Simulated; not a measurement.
Ca3PN (anti-perovskite, Pm-3m), the unnamed program at the PBE level (PAW), all energies at zero smearing, with the estimated change up to a 700 eV cutoff added, with one set of potentials and settings (totals compare only within such a set). Cell of 5 atoms (3 Ca, 1 P, 1 N): -6595.421 eV.

```json
[
 {"element": "Ca", "reference phase": "Fm-3m, 1 atoms in the cell", "E (eV/atom)": "-1816.8597"},
 {"element": "P", "reference phase": "Cmce, 4 atoms in the cell", "E (eV/atom)": "-755.6743"},
 {"element": "N", "reference phase": "Pa-3, 8 atoms in the cell", "E (eV/atom)": "-384.0325"}
]
```

Formation energy per atom, worked out: (-6595.421 − 3×(-1816.8597) − 1×(-755.6743) − 1×(-384.0325))/5 = -1.027 eV/atom (-99 kJ per mol of atoms), at 0 K, without zero-point energy or fitted corrections.

The workflow started from a Materials Project entry (that database holds measured and hypothetical structures alike); the Crystallography Open Database files this formula in space group No. 221, but the cells were not matched. Its standing as an ambient phase is unchecked. The cell was relaxed with PBE under the symmetry of its start; whether a distortion lowers the energy is not shown. The references are the lowest solids computed at this level, not always the standard phases (solids in place of the gases).

Potentials: the later of the program's two PAW sets.
